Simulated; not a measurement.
Input file for the program:

Input:
```yaml
crystal:
  lattice:
    - [4.799713759, 0.0, 0.0]
    - [0.0, 4.799713759, 0.0]
    - [0.0, 0.0, 3.1757329478]
  atoms:
    - { symbol: Zn, position: [0.0, 0.0, 0.0] }
    - { symbol: Zn, position: [0.5, 0.5, 0.5] }
    - { symbol: F, position: [0.3043793486, 0.3043793486, 0.0] }
    - { symbol: F, position: [0.1956206514, 0.8043793486, 0.5] }
    - { symbol: F, position: [0.6956206514, 0.6956206514, 0.0] }
    - { symbol: F, position: [0.8043793486, 0.1956206514, 0.5] }
kpoints:
  mp_grid: { grid: [6, 6, 9] }
basis: { xc_grid: 2 }
hamiltonian:
  xc: pbe
  pseudopotentials: { kind: paw }
scf:
  occupations: { method: gaussian, width: 0.01 }
relax:
  f_tol: 0.01
  max_steps: 60
  cell: { stress_tol: 0.015 }
output: { eigenvalues: true }
```

Output (shortened):

```
Pseudopotential: Zn, paw, valence charge 12
Pseudopotential: F, paw, valence charge 7
Functional definition: PBE
Crystal: 6 atoms, lattice volume = 73.160 Å³
Basis set: ecut = 420 eV, 1431 PW (Γ), exchange–correlation on 72×72×48 points (8 copies of the dense FFT grid, shifted against one another)
Bands: 32, of which v1, the nominal top of the filled ones, is band 26 counted from 1 (25 counted from 0)
Symmetry: 16 space group operations
Space group: P42/mnm (ITA 136), of the structure as read, at distance tolerance 4.2e-5 Å
k-points: 50 of 324
SCF iter   1: F=—  HF=-9874.194195 eV  |F-HF|=—  |Δ(HF+E_count)|=         —  Δρ=8.58e-4  dr2=1.51e-4  ethr=1.77e-3  ⟨swp⟩=6.4  Hψ=6897  notcnv=0
preconditioner: auto → Resta (q_TF=auto, 2.577 Å⁻¹)
SCF iter   2: F=—  HF=-9874.195311 eV  |F-HF|=—  |Δ(HF+E_count)|=   1.12e-3  Δρ=4.56e-4  dr2=5.20e-5  ethr=2.90e-7  ⟨swp⟩=2.7  Hψ=3867  notcnv=0  defer=91
SCF iter   3: F=—  HF=-9874.195269 eV  |F-HF|=—  |Δ(HF+E_count)|=   4.22e-5  Δρ=2.42e-4  dr2=1.12e-5  ethr=9.99e-8  ⟨swp⟩=2.2  Hψ=2536  notcnv=0  defer=91
SCF iter   4: F=—  HF=-9874.195346 eV  |F-HF|=—  |Δ(HF+E_count)|=   7.68e-5  Δρ=5.59e-5  dr2=1.66e-6  ethr=2.15e-8  ⟨swp⟩=2.0  Hψ=2960  notcnv=0  defer=91
SCF iter   5: F=—  HF=-9874.195347 eV  |F-HF|=—  |Δ(HF+E_count)|=   1.21e-6  Δρ=3.78e-5  dr2=5.38e-7  ethr=3.19e-9  ⟨swp⟩=2.0  Hψ=2809  notcnv=0  defer=91
SCF iter   6: F=-9874.195347 eV  HF=-9874.195347 eV  |F-HF|=7.81e-8  |Δ(HF+E_count)|=   1.96e-7  Δρ=9.73e-6  dr2=5.04e-8  ethr=1.92e-10  ⟨swp⟩=5.4  Hψ=6862  notcnv=0
SCF 1 converged in 6 iterations: F = -9874.195347 eV  dr2 = 5.04e-8
relax step   1: F+E_penalty+E_count = -9874.19534680 eV  Δ(F+E_penalty+E_count) = +0.000e0 eV  max|allowed force component| = 9.305e-5 eV/Å  Δτ_max = 0.0000 Å  P = +0.026 GPa  Ω = 73.160 Å³  (6 SCF iters, dr2 threshold 1.00e-7 eV, accepted)
Crystal: 6 atoms, lattice volume = 73.171 Å³
iter 1 solved again at ethr=8.19e-10 eV; its pass at ethr=3.10e-3 eV (dr2=4.26e-7 eV) is discarded
SCF iter   1: F=—  HF=-9874.195452 eV  |F-HF|=—  |Δ(HF+E_count)|=         —  Δρ=3.47e-5  dr2=4.13e-7  ethr=8.19e-10  ⟨swp⟩=2.1  Hψ=7217  notcnv=0
preconditioner: auto → Resta (q_TF=auto, 2.577 Å⁻¹)
SCF iter   2: F=—  HF=-9874.195296 eV  |F-HF|=—  |Δ(HF+E_count)|=   1.56e-4  Δρ=1.71e-5  dr2=8.24e-8  ethr=7.95e-10  ⟨swp⟩=2.0  Hψ=2658  notcnv=0
SCF iter   3: F=—  HF=-9874.195296 eV  |F-HF|=—  |Δ(HF+E_count)|=   1.66e-8  Δρ=7.68e-6  dr2=3.16e-8  ethr=1.58e-10  ⟨swp⟩=2.0  Hψ=2632  notcnv=0
SCF iter   4: F=-9874.195296 eV  HF=-9874.195296 eV  |F-HF|=2.96e-9  |Δ(HF+E_count)|=   9.97e-9  Δρ=2.10e-6  dr2=2.09e-9  ethr=6.90e-12  ⟨swp⟩=2.7  Hψ=5956  notcnv=0
SCF 2 converged in 4 iterations: F = -9874.195296 eV  dr2 = 2.09e-9
relax step   2: F+E_penalty+E_count = -9874.19529622 eV  Δ(F+E_penalty+E_count) = +5.058e-5 eV  max|allowed force component| = 8.070e-4 eV/Å  Δτ_max = 0.0001 Å  P = +0.011 GPa  Ω = 73.171 Å³  energy of the carried Pulay correction = -5.348e-5 eV  (4 SCF …
Crystal: 6 atoms, lattice volume = 73.181 Å³
iter 1 solved again at ethr=7.30e-10 eV; its pass at ethr=3.10e-3 eV (dr2=3.79e-7 eV) is discarded
SCF iter   1: F=—  HF=-9874.195400 eV  |F-HF|=—  |Δ(HF+E_count)|=         —  Δρ=2.50e-5  dr2=3.35e-7  ethr=7.30e-10  ⟨swp⟩=2.0  Hψ=7098  notcnv=0
preconditioner: auto → Resta (q_TF=auto, 2.577 Å⁻¹)
SCF iter   2: F=—  HF=-9874.195244 eV  |F-HF|=—  |Δ(HF+E_count)|=   1.56e-4  Δρ=1.12e-5  dr2=5.26e-8  ethr=6.44e-10  ⟨swp⟩=2.0  Hψ=2655  notcnv=0
SCF iter   3: F=—  HF=-9874.195244 eV  |F-HF|=—  |Δ(HF+E_count)|=   1.78e-8  Δρ=5.91e-6  dr2=2.55e-8  ethr=1.01e-10  ⟨swp⟩=2.0  Hψ=2616  notcnv=0
SCF iter   4: F=—  HF=-9874.195244 eV  |F-HF|=—  |Δ(HF+E_count)|=   3.70e-9  Δρ=1.75e-6  dr2=1.50e-9  ethr=4.90e-11  ⟨swp⟩=2.0  Hψ=2632  notcnv=0
SCF iter   5: F=-9874.195244 eV  HF=-9874.195244 eV  |F-HF|=5.09e-11  |Δ(HF+E_count)|=   1.03e-9  Δρ=5.32e-7  dr2=1.51e-10  ethr=1.54e-12  ⟨swp⟩=4.0  Hψ=5513  notcnv=0
SCF 3 converged in 5 iterations: F = -9874.195244 eV  dr2 = 1.51e-10
relax step   3: F+E_penalty+E_count = -9874.19524365 eV  Δ(F+E_penalty+E_count) = +5.257e-5 eV  max|allowed force component| = 7.973e-4 eV/Å  Δτ_max = 0.0000 Å  P = -0.002 GPa  Ω = 73.181 Å³  energy of the carried Pulay correction = -1.073e-4 eV  (5 SCF …
Crystal: 6 atoms, lattice volume = 73.181 Å³
iter 1 solved again at ethr=1.66e-7 eV; its pass at ethr=3.10e-3 eV (dr2=8.64e-5 eV) is discarded
SCF iter   1: F=—  HF=-9874.195524 eV  |F-HF|=—  |Δ(HF+E_count)|=         —  Δρ=4.79e-6  dr2=2.88e-9  ethr=1.66e-7  ⟨swp⟩=3.0  Hψ=10703  notcnv=0
preconditioner: auto → Resta (q_TF=auto, 2.577 Å⁻¹)
SCF iter   2: F=—  HF=-9874.195368 eV  |F-HF|=—  |Δ(HF+E_count)|=   1.56e-4  Δρ=2.90e-6  dr2=2.61e-9  ethr=5.53e-12  ⟨swp⟩=3.0  Hψ=4030  notcnv=0
SCF iter   3: F=—  HF=-9874.195368 eV  |F-HF|=—  |Δ(HF+E_count)|=  2.44e-10  Δρ=1.51e-6  dr2=3.70e-10  ethr=5.01e-12  ⟨swp⟩=2.0  Hψ=2318  notcnv=0
SCF iter   4: F=—  HF=-9874.195368 eV  |F-HF|=—  |Δ(HF+E_count)|=  4.35e-10  Δρ=4.69e-7  dr2=8.25e-11  ethr=1.00e-12  ⟨swp⟩=2.0  Hψ=2635  notcnv=0
SCF iter   5: F=—  HF=-9874.195368 eV  |F-HF|=—  |Δ(HF+E_count)|=  1.82e-11  Δρ=1.74e-7  dr2=1.02e-11  ethr=1.00e-12  ⟨swp⟩=1.0  Hψ=1600  notcnv=0
SCF iter   6: F=-9874.195368 eV  HF=-9874.195368 eV  |F-HF|=0.00e0  |Δ(HF+E_count)|=    0.00e0  Δρ=3.84e-8  dr2=4.62e-13  ethr=1.00e-12  ⟨swp⟩=5.0  Hψ=6514  notcnv=0
SCF 4 converged in 6 iterations: F = -9874.195368 eV  dr2 = 4.62e-13
relax step   4: F+E_penalty+E_count = -9874.19536784 eV  Δ(F+E_penalty+E_count) = -1.242e-4 eV  max|allowed force component| = 8.060e-4 eV/Å  Δτ_max = 0.0000 Å  P = +0.001 GPa  Ω = 73.181 Å³  stress off target by 7.93e-3 GPa  SCF on the basis re-selected at …
basis re-selected at this cell: Δ(F+E_penalty+E_count) = -1.242e-4 eV, ΔP = +0.003 GPa vs the last step
the relaxation is at rest under the 16 symmetry operations that the run kept from its start: a minimum is not shown …
SCF converged after 6 iterations
Stability not checked: this state was not tested for a lower state beside it, because too few of the mixer's solves of this state at the end of the SCF gave a …
Free energy (F): -9874.195368 eV
Harris-Foulkes:  -9874.195368 eV  (|F-HF|=0.00e0)
Internal energy: -9874.195368 eV  (E = F + TS)
E sigma→0 (E₀):  -9874.195368 eV
Fermi energy:    4.660717 eV
--- Per-component energies (eV) ---
  E_band       = -131.361351
  E_kinetic    = 1085.073720
  E_local      = -5883.913189  (includes V_loc(G=0)·N_el)
  E_nonlocal   = 1543.266088
  E_hartree    = 2360.629499
  E_xc         = -587.795554
  E_vxc        = -505.792443  (∫ρ·V_xc dr)
  E_paw        = -4477.393218  (= ΣΔE_a)
  E_vpaw       = -1091.261917  (= ΣTr[D̂ρ^β])
  E_aug_tail   = 0.007372  (compensation charges beyond the density's cutoff)
  E_ewald      = -3914.070085
  E_smearing   =  0.000000  (= −TS)
  E_closure    =  0.000000  (closes the sum)
  Σ components = -9874.195368   (vs F -9874.195368, Δ=0.00e0)
  [band-id]    e_kinetic+e_local+e_nonlocal+2·e_hartree+e_vxc+e_vpaw+e_augmentation_tail = -131.361372   (vs E_band -131.361351, Δ=-2.11e-5)
--- Forces (eV/Å), atoms counted from 1 ---
  atom   1  Zn     0.00000000     0.00000000     0.00000000
  atom   2  Zn     0.00000000     0.00000000     0.00000000
  atom   3  F      0.00080602     0.00080602     0.00000000
  atom   4  F     -0.00080602     0.00080602     0.00000000
  atom   5  F     -0.00080602    -0.00080602     0.00000000
  atom   6  F      0.00080602    -0.00080602     0.00000000
  max |Σ_I F_I| component: 8.67e-19 eV/Å
--- Stress (GPa, compression-positive) ---
        0.005489       0.000000       0.000000
        0.000000       0.005489       0.000000
        0.000000       0.000000      -0.007931
  P = ⅓ Tr σ = 0.0010 GPa (0.010 kbar)
--- Band table (eV; the first three rows and the last of 50) ---
  k-point 0: bands = ["-18.4538", "-17.7783", "-17.7783", "-17.7501", "-2.7682", "-2.0365", "-1.3557", "-1.3557", "-1.1979", "-0.0839", "-0.0249", "-0.0217", "-0.0217", "0.0196", "0.0196", "0.0862", "0.1132", "0.4303", "1.1850", "1.4268", "1.7012", "1.7012", …
  k-point 1: bands = ["-18.4177", "-17.7730", "-17.7730", "-17.7541", "-2.6722", "-1.9956", "-1.3696", "-1.3696", "-1.1348", "-0.3126", "-0.1385", "-0.0632", "-0.0632", "-0.0229", "0.0800", "0.1000", "0.1000", "0.7617", "0.9420", "1.4197", "1.7003", "1.7003", …
  k-point 2: bands = ["-18.3179", "-17.7719", "-17.7595", "-17.7595", "-2.4054", "-1.8905", "-1.3626", "-1.3626", "-0.9568", "-0.8574", "-0.3806", "-0.2018", "-0.2018", "-0.0279", "0.0644", "0.2786", "0.2786", "0.5393", "1.0877", "1.4027", "1.6694", "1.6694", …
  k-point 49: bands = ["-17.9326", "-17.9326", "-17.7639", "-17.7639", "-2.0345", "-2.0345", "-1.3553", "-1.3553", "-1.2124", "-1.2124", "-0.8291", "-0.8291", "-0.1738", "-0.1738", "0.1292", "0.1292", "0.5171", "0.5171", "1.5940", "1.5940", "1.7095", …
--- Relaxed structure (3 steps of the walk, 3 accepted, 1 SCFs on fresh bases) ---
  F+E_penalty+E_count = -9874.19536784 eV   max|allowed force component| = 8.060e-4 eV/Å   (the final SCF, on the basis selected at the relaxed cell)
  cell:  # Å, volume = 73.1814 Å³
    - [4.8008096208933315, 0.0, 0.0]
    - [0.0, 4.8008096208933315, 0.0]
    - [0.0, 0.0, 3.175206610203024]
  atoms:
    - { symbol: Zn, position: [0.0, 0.0, 0.0] }
    - { symbol: Zn, position: [0.5, 0.5, 0.5000000000000001] }
    - { symbol: F, position: [0.3043691109727371, 0.3043691109727371, 0.0] }
    - { symbol: F, position: [0.19563088902726292, 0.8043691109727372, 0.5000000000000001] }
    - { symbol: F, position: [0.6956308890272628, 0.6956308890272628, 0.0] }
    - { symbol: F, position: [0.8043691109727372, 0.19563088902726292, 0.5000000000000001] }
```

Cost: very roughly 19 core-seconds on shared cores.

Space group P4_2/mnm (rutile). Symmetry was held in the PBE relaxation.

Potentials: the later of the program's two PAW sets.

The program is a plane-wave DFT code.
